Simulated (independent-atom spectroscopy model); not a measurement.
Calculated for a thin film: kinematic factor at the mean atomic weight, Rutherford cross section in the laboratory frame with L'Ecuyer screening, area = atoms × cross section. Energy loss, isotope splitting and nuclear resonances are left out, resolution is ideal, and atoms about as light as the ion give no peak. Conditions: 0.3 MeV ¹H ions, scattering angle 165°.

Task: Which composition gives this spectrum?

```
energy (keV)  relative intensity
       259.0                16.6
       280.4                19.1
       292.6               100.0
```

In this model the signal per atom, relative to the largest, is 0.0415 for the peak at 259.0, 0.191 for the peak at 280.4, 1.00 for the peak at 292.6.

A. TbAl₄Ni
B. TbAlNi
C. TbAl₂Ni
D. TbAl₃Ni₂

Result: A. Assignments: 259.0 Al, 280.4 Ni, 292.6 Tb. Intensity over signal per atom gives Al 16.6/0.0415 ≈ 400, Ni 19.1/0.191 ≈ 100, Tb 100.0/1.00 ≈ 100, in the ratio 4 : 1 : 1.
